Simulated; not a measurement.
Computed with an electronic-structure code (plane waves, PAW, 600 eV cutoff): PBEsol, scalar-relativistic, no spin polarisation, 8×8×8 k-mesh, Gaussian smearing of 0.05 eV; PAW files: the program's generated set soft_2.

A crystal of composition XSn2, relaxed at this level of theory, gives this pattern between 10° and 80°.

Cu Kα1 powder pattern (kinematic, no thermal factors).
2θ (°) (relative intensity): 20.39 (10), 29.17 (100), 35.70 (54), 41.46 (2), 41.98 (12), 46.74 (28), 47.10 (3), 55.84 (2), 56.26 (29), 60.17 (27), 60.48 (1), 64.13 (10), 68.91 (9), 72.25 (2), 75.62 (6), 79.66 (11)

Which lattice and cell does the pattern come from?

Hexagonal, space group P6/mmm (No. 191), a = 5.026 Å, b = 5.026 Å, c = 4.300 Å, α = 90.00°, β = 90.00°, γ = 120.00°. The line positions fix the lattice at most, not the space group, and lines under 1 % of the strongest aren't listed; this is the group of the computed cell.

The calculation on XSn2, where X is one element, gave:

```json
{
  "Band gap": "zero (metallic)",
  "Density of states at the Fermi level": "0.71 states/(eV·atom)",
  "f electrons (orthogonalised atomic orbitals)": "X 0.42",
  "Formation energy from the elements (0 K, uncorrected)": "-0.56 eV/atom (from white tin)",
  "Bulk modulus (Birch–Murnaghan)": "48 GPa"
}
```

Sites: X on 1a, Sn on 2d.

Which element is X?
A. Th
B. Pa
C. Ra
D. Ac

D. X is Ac, so the compound is AcSn2.

The cell came from substitution into a structure type; no database entry of this phase was matched, which doesn't show that none exists.

These numbers lack spin–orbit coupling.

Wall-clock times with 3 atoms in the input, where recorded: PBEsol fixed-volume relaxation (4 runs), 13 to 15 s each; PBEsol single point, 21 s. They ran on 4 threads (processor not recorded). Each time covers all that its run computed. The program was a development build.
